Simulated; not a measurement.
AcSe₂ (fluorite structure)

Computed with an electronic-structure code (plane waves, PAW, 600 eV cutoff): PBE, scalar-relativistic, no spin polarisation, Γ-centred 8×8×8 mesh, 0.05 eV Gaussian smearing. The datasets are the program's generated set soft_2.

```
CELL_PARAMETERS angstrom
0.00000 3.67995 3.67995
3.67995 0.00000 3.67995
3.67995 3.67995 0.00000
ATOMIC_POSITIONS crystal
Ac 0.00000 0.00000 0.00000
Se 0.25000 0.25000 0.25000
Se 0.75000 0.75000 0.75000
```

This is a trial structure made by placing the elements on a prototype's sites, so it needn't be the stable form.

```yaml
Space_group: Fm-3m (No. 225)
Volume: 33.22 Å³/atom
Bader_charges: Ac 1.94; Se -0.97 e
Formation_energy_from_the_elements_0_K_uncorrected: -1.47 eV/atom
Bulk_modulus_Birch–Murnaghan: 47 GPa
Pressure_derivative_B0′: 4.1
```

Question: Estimate the band gap at this level of theory (PBE).

Answer: zero (metallic).

Question: Estimate the f electrons (orthogonalised atomic orbitals) at this level of theory (PBE).

Answer: Ac 0.50.

With 53 valence electrons in the calculation's cell and no magnetic order, the bands, two electrons each, can't all be full or empty: band theory demands a metal. A formal count (Ac³⁺, Se²⁻) falls 1 electron a formula unit short of closing the anions' shells, so the anion bands keep holes, which fits the metal found.

These numbers lack spin–orbit coupling. Spin polarisation wasn't tried. A displaced or strained copy of the relaxed cell lay 1.5 meV/atom lower, so the structure isn't a true minimum at this level, unless the mesh, which matters in a metal, makes it so.

Cost: 9 of the runs behind this (PBE single point; inputs of 3 atoms) took 5.3 to 27 s of wall time each (median 7.2 s), on 2 threads of Intel Xeon Platinum 8375C (Ice Lake). Launch command: `dft run input.yaml --threads 2 --pin off --max-ram 3072MiB --backend cpu --events-out ev --progress --plain --runs-dir out`. The hosts were shared, so the times are rough. The program was a development build.
